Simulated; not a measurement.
ZrSiO4 (zircon type, space group I4_1/amd)

```
CELL_PARAMETERS angstrom
     -3.33879     3.33879     3.01197
      3.33879    -3.33879     3.01197
      3.33879     3.33879    -3.01197
ATOMIC_POSITIONS crystal
  O  0.13587 0.31965 0.81621
  O  0.61413 0.93035 0.68379
  O  0.24656 0.93035 0.31621
  O  0.50344 0.31965 0.18379
  O  0.68035 0.86413 0.18379
  O  0.06965 0.75344 0.68379
  O  0.06965 0.38587 0.31621
  O  0.68035 0.49656 0.81621
  Si 0.50000 0.50000 0.00000
  Si 0.25000 0.75000 0.50000
  Zr 0.75000 0.25000 0.50000
  Zr 0.00000 0.00000 0.00000
```

Equation-of-state scan: isotropic scaling of the cell above, V₀ being its volume. The atoms relax within the cell's symmetry.

Level of theory: PBE (plane waves to 420 eV, PAW, scalar-relativistic). k mesh 6×6×6 (Γ-centred), Fermi-Dirac smearing 0.05 eV. Stress and pressure are positive under compression. The PAW data are the program's earlier set. ZrSiO4 is run without spin polarisation. ZrSiO4 was relaxed with its symmetry unable to fall.

At one point of the scan the stress tensor (GPa) is:

```
   -9.5      0.0      0.0
    0.0     -9.5      0.0
    0.0      0.0    -12.8
```

**Question.** Which point is it?
(A) V/V₀ = 1.012
(B) V/V₀ = 1.024
(C) V/V₀ = 1.048
(D) V/V₀ = 1.060

**Answer.** D, V/V₀ = 1.060

(A scan under strain: stresses follow from slopes of the energy per volume, elastic moduli from its curvatures.)
